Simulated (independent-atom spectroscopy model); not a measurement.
Line intensities are computed for a thin foil, without absorption or detector efficiency. Only a fixed set of main lines is modelled (Kα, Kβ; from Sc Lℓ, Lη, Lα, Lβ1-4,6,15, Lγ1-3; from Gd Mα and Mβ, which are rough), and Siegbahn partners within 80 eV are merged at their weighted mean. Lines under 0.5 % are left out. Conditions: 200 keV beam, spectrum up to 40 keV.

**Question.** Which composition gives this spectrum?

| energy (keV) | relative intensity |
| --- | --- |
| 0.395 | 6.1 |
| 0.401 | 2.2 |
| 0.452 | 14.8 |
| 0.458 | 5.5 |
| 0.525 | 100.0 |
| 0.529 | 2.0 |
| 1.185 | 35.6 |
| 1.217 | 14.2 |
| 4.509 | 67.1 |
| 4.932 | 8.7 |
| 5.362 | 2.5 |
| 6.050 | 0.75 |
| 6.054 | 61.6 |
| 6.687 | 5.3 |
| 6.713 | 27.6 |
| 6.832 | 7.6 |
| 6.867 | 0.60 |
| 7.102 | 10.4 |
| 7.790 | 4.8 |
| 8.098 | 3.1 |

In this model the signal per atom, relative to the largest, is 1.00 for the peak at 4.509, 0.497 for the peak at 0.525, 0.917 for the peak at 6.054.

A. Gd₂TiO₂
B. GdTiO₃
C. Gd₂TiO₃
D. Gd₂Ti₃O₃

**Answer.** B. Assignments: 0.395 Ti Lℓ, 0.401 Ti Lη, 0.452 Ti Lα1,2, 0.458 Ti Lβ1, 0.525 O Kα1,2, 0.529 Ti Lβ3,4, 1.185 Gd Mα1,2, 1.217 Gd Mβ, 4.509 Ti Kα1,2, 4.932 Ti Kβ1,3, 5.362 Gd Lℓ, 6.050 Gd Lη, 6.054 Gd Lα1,2, 6.687 Gd Lβ4, 6.713 Gd Lβ1, 6.832 Gd Lβ3, 6.867 Gd Lβ6, 7.102 Gd Lβ2,15, 7.790 Gd Lγ1, 8.098 Gd Lγ2,3. Intensity over signal per atom gives Ti 67.1/1.00 ≈ 67, O 100.0/0.497 ≈ 200, Gd 61.6/0.917 ≈ 67, in the ratio 1 : 3 : 1.
